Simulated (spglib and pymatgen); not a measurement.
**PrN in Fm-3m**

Space group Fm-3m (No. 225); a = b = c = 5.2133 Å, α = β = γ = 90.00°

```json
[
 {"atom": "Pr", "site": "4b", "symmetry": "m-3m", "x": "0.5000", "y": "0.5000", "z": "0.5000"},
 {"atom": "N", "site": "4a", "symmetry": "m-3m", "x": "0.0000", "y": "0.0000", "z": "0.0000"}
]
```

Problem. Generate every atomic position in the conventional cell.

Solution. 8 atoms, in fractional coordinates:

| atom | x | y | z |
|---|---|---|---|
| Pr | 0.0000 | 0.0000 | 0.5000 |
| Pr | 0.0000 | 0.5000 | 0.0000 |
| Pr | 0.5000 | 0.0000 | 0.0000 |
| Pr | 0.5000 | 0.5000 | 0.5000 |
| N | 0.0000 | 0.0000 | 0.0000 |
| N | 0.0000 | 0.5000 | 0.5000 |
| N | 0.5000 | 0.0000 | 0.5000 |
| N | 0.5000 | 0.5000 | 0.0000 |

The structure is the DFT-relaxed one (GGA, GGA+U or r2SCAN) of Materials Project entry mp-343. Analysis: spglib and pymatgen, 0.01 Å.
